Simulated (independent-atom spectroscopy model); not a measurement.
# PrSiOs₂C: photoelectron survey

Material: PrSiOs₂C, density 11.62 g/cm³ (from a DFT-relaxed cell). Simulated without chemical shifts from Dirac-Slater cross sections, dipole angular factors and TPP-2M paths; analyser transmission is flat. The TPP-2M gap parameter is set to 0, which shortens the paths if the solid is an insulator. At this photon energy non-dipole terms are ignored and TPP-2M is extrapolated. Listed are full shells bound by more than 14 eV, with kinetic energy above 150 eV and area above 1 % of the strongest (a doublet is listed only if both partners pass the cuts on binding and kinetic energy, and then whole if its stronger partner passes 1 %); Auger lines and the 2s levels of N, O and F are left out, and shallow levels are bands in real solids.

Input settings:

```yaml
task: "xps"
elements: ["Pr", "Si", "Os", "C"]
counts: [1, 1, 2, 1]
density: 11.62   # g/cm^3
photon_energy: 9251.7   # eV
source_analyser_angle: 60   # deg
valence_electrons: 33
tpp_gap_parameter: 0.0   # eV
```

Conditions: photon energy 9251.7 eV, 60° between source and analyser.

Peaks as binding energy (eV) (assignment, relative intensity): 22.3 (Pr 5p, 1.2), 44.5 (Os 5p3/2, 4.6), 50.7 (Os 4f7/2, 1.2), 53.4 (Os 4f5/2, 1.0), 58.0 (Os 5p1/2, 2.8), 84.0 (Os 5s, 3.1), 115.1 (Pr 4d, 2.8), 217.6 (Pr 4p3/2, 5.2), 236.3 (Pr 4p1/2, 3.1), 278.5 (Os 4d5/2, 15.9), 293.1 (Os 4d3/2, 12.3), 304.5 (Pr 4s, 3.9), 470.7 (Os 4p3/2, 28.0), 549.1 (Os 4p1/2, 16.5), 658.2 (Os 4s, 15.3), 928.8 (Pr 3d5/2, 7.9), 948.3 (Pr 3d3/2, 5.8), 1242.0 (Pr 3p3/2, 22.6), 1337.0 (Pr 3p1/2, 13.1), 1511.0 (Pr 3s, 14.7), 1839.0 (Si 1s, 10.4), 1960.0 (Os 3d5/2, 67.5), 2031.0 (Os 3d3/2, 51.3), 2457.0 (Os 3p3/2, 100.0), 2792.0 (Os 3p1/2, 55.3), 3049.0 (Os 3s, 43.8), 5964.0 (Pr 2p3/2, 68.7), 6440.0 (Pr 2p1/2, 36.0), 6835.0 (Pr 2s, 25.0).

Problem. How do the shares of the listed intensity compare with the atomic fractions?

Solution. Os: 65.5 % of the intensity, 40.0 % of the atoms; Pr: 32.9 % of the intensity, 20.0 % of the atoms; Si: 1.6 % of the intensity, 20.0 % of the atoms. Subshell cross sections and mean free paths differ from peak to peak. No peak is listed for C (not excited, outside the range or under the cut).
